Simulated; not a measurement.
# Formation energy of AcS in the antiNiAs structure

Method: PBE, scalar-relativistic; no spin polarisation; PAW, 600 eV, 10×10×6 k-mesh, Gaussian smearing of 0.05 eV. The datasets are the program's generated set soft_2.

The start was a prototype's sites filled with these elements, not a measured cell.

The structure is hexagonal, space group P6_3/mmc (No. 194). Conventional cell: a = 4.268 Å, b = 4.268 Å, c = 7.283 Å, α = 90.00°, β = 90.00°, γ = 120.00°. Around Ac (site symmetry -6m2) lie 6 S at 3.06 Å. S (site symmetry -3m) is surrounded by 6 Ac at 3.06 Å. (Neighbours are counted to 15 % beyond the shortest distance.)

The elements were computed in their standard states with the same datasets, cutoff and functional (metals past bismuth relaxed, though not below 94.5 % of their measured volumes, the rest of the way estimated from pressure and bulk modulus). Total energies depend on the potentials used, so only differences within one code and one set of settings carry meaning.

Energy of the relaxed cell (4 atoms, smearing extrapolated to zero): -33881.163 eV. Elements, in eV/atom: Ac -16034.583, S -902.060.

What is the formation energy?

[-33881.163 − (2 × -16034.583 + 2 × -902.060)] / 4 = -1.97 eV/atom, or -190 kJ per mole of atoms.

The value is for 0 K, without zero-point energy. Uncorrected semilocal values for oxides, chalcogenides and halides often miss by tenths of an eV an atom. A negative value shows stability against the elements alone, not against other compounds or structures.

A formal count (Ac³⁺, S²⁻) leaves 1 electron a formula unit beyond the anions' closed shells. It goes into the bands above the anion p states, which fits the metal found.

Spin–orbit coupling, which matters for such heavy elements, is left out.

Wall time of the runs with 4 atoms in the input, where recorded: PBE fixed-volume relaxation (7 runs), 40 to 58 s each; PBE single point, 1.9 min. They ran on 2 threads (processor not recorded). This isn't a like-for-like benchmark. The program was a development build.
